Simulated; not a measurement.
Relaxation: CmIr2

Run with:

```bash
dft run input.yaml --threads 2 --pin off --max-ram 4096MiB --backend cpu --events-out ev --progress --plain --runs-dir out
```

Input:

```yaml
crystal:
  lattice:
    - [3.80546478, 7.61092955, 3.80546478]
    - [3.80546478, 0.0, 3.80546478]
    - [-3.80546478, 0.0, 3.80546478]
  atoms:
    - { symbol: Ir, position: [0.125, 0.625, 0.5], spin: 1.0 }
    - { symbol: Ir, position: [0.625, 0.625, 0.0], spin: -1.0 }
    - { symbol: Ir, position: [0.375, 0.625, 0.75], spin: 1.0 }
    - { symbol: Ir, position: [0.875, 0.625, 0.25], spin: -1.0 }
    - { symbol: Ir, position: [0.375, 0.625, 0.25], spin: 1.0 }
    - { symbol: Ir, position: [0.875, 0.625, 0.75], spin: -1.0 }
    - { symbol: Ir, position: [0.125, 0.125, 0.5], spin: 1.0 }
    - { symbol: Ir, position: [0.625, 0.125, 0.0], spin: -1.0 }
    - { symbol: Cm, position: [0.0, 0.0, 0.0], spin: 7.0 }
    - { symbol: Cm, position: [0.5, 0.0, 0.5], spin: -7.0 }
    - { symbol: Cm, position: [0.25, 0.25, 0.0], spin: 7.0 }
    - { symbol: Cm, position: [0.75, 0.25, 0.5], spin: -7.0 }
kpoints:
  mp_grid: { grid: [4, 4, 4], shift: [0, 0, 0] }
magnetization:
  spin_polarized: true
scf:
  occupations: { method: fermi_dirac, width: 0.0884 }
  lower_state_search: "off"
hamiltonian:
  pseudopotentials: { kind: paw }
  xc: pbe
basis:
  ecutwfc: 420
  fft_grid_basis: typed
relax:
  max_steps: 60
  cell: { p_target: 0.0 }
output:
  forces: true
  stress: true
  eigenvalues: true
  bader: true
  populations: true
  elf: true
  write_potential: true
  volumetric_format: npy
  dos:
    e_range: [-12, 8]
    de: 0.05
    projected: { site_lists: { Cm: [Cm], Ir: [Ir] } }
  write_density: true
checkpoint:
  read: saved_state
```

Origin of the cell: a database entry, scaled a little.

The saved state is a converged single point of the same cell, with its larger moments on Cm9 up, Cm10 down, Cm11 up, Cm12 down.

Steps («new basis» is an SCF on plane waves selected anew at the same cell):

```
step  ΔF (meV/atom)  max force component (eV/Å)  P (GPa)  volume (Å³)  SCF iterations   step was
   1            0.0                       0.056     0.88       220.44               9   accepted
   2            1.1                       0.103    -1.75       223.53               8   rejected
   3           -0.2                       0.001    -0.02       221.46              11   accepted
   4           -0.3                       0.001    -0.02       221.46               6  new basis
```

Step 1, with forces in eV/Å:

```xyz
12
Lattice="3.805 7.611 3.805 3.805 0.000 3.805 -3.805 0.000 3.805" Properties=species:S:1:pos:R:3:forces:R:3 pbc="T T T" step=1
Ir    0.951    0.951    4.757    0.000    0.000    0.000
Ir    4.757    4.757    4.757    0.000    0.000    0.000
Ir    0.951    2.854    6.660    0.000    0.000    0.000
Ir    4.757    6.660    6.660    0.000    0.000    0.000
Ir    2.854    2.854    4.757    0.000    0.000    0.000
Ir    2.854    6.660    8.562    0.000    0.000    0.000
Ir   -0.951    0.951    2.854    0.000    0.000    0.000
Ir    2.854    4.757    2.854    0.000    0.000    0.000
Cm    0.000    0.000    0.000    0.000   -0.056    0.000
Cm    0.000    3.805    3.805    0.000   -0.056    0.000
Cm    1.903    1.903    1.903    0.000    0.056    0.000
Cm    1.903    5.708    5.708    0.000    0.056    0.000
```

Step 4, with forces in eV/Å:

```xyz
12
Lattice="3.815 7.618 3.815 3.815 0.000 3.815 -3.810 0.000 3.810" Properties=species:S:1:pos:R:3:forces:R:3 pbc="T T T" step=4
Ir    0.957    0.952    4.766    0.000    0.000    0.000
Ir    4.769    4.761    4.769    0.000    0.000    0.000
Ir    0.958    2.857    6.673    0.000    0.000    0.000
Ir    4.771    6.666    6.675    0.000    0.000    0.000
Ir    2.863    2.857    4.768    0.000    0.000    0.000
Ir    2.866    6.666    8.580    0.000    0.000    0.000
Ir   -0.951    0.952    2.859    0.000    0.000    0.000
Ir    2.862    4.761    2.862    0.000    0.000    0.000
Cm    0.000   -0.006    0.000    0.000    0.001    0.000
Cm    0.003    3.803    3.813    0.000    0.001    0.000
Cm    1.908    1.910    1.908    0.000   -0.001    0.000
Cm    1.910    5.719    5.720    0.000   -0.001    0.000
```

```yaml
Free_energy_lowered_by: 0.3 meV/atom
Volume_change: 0.47 %
Final_pressure: -0.02 GPa
Relaxation_steps_listed: 4
Site_moments_at_the_end_small_spheres_which_read_low: Cm9 +6.7, Cm10 -6.7, Cm11 +6.7, Cm12 -6.7 μB
Total_moment: 0.00 μB
```

Caveats: f shells without a U or exact exchange are poorly placed; no spin-orbit coupling, though heavy elements are present; the k mesh is coarse if the cell is a metal; the relaxation held the start's symmetry, so the end may be a saddle point; the program can leave such a cell on a higher state.

The run took 8.3 min on 2 threads of Intel(R) Xeon(R) Platinum 8259CL CPU @ 2.50GHz (Skylake/Cascade Lake) (shared host), peak memory 1.6 GiB, from a saved density.
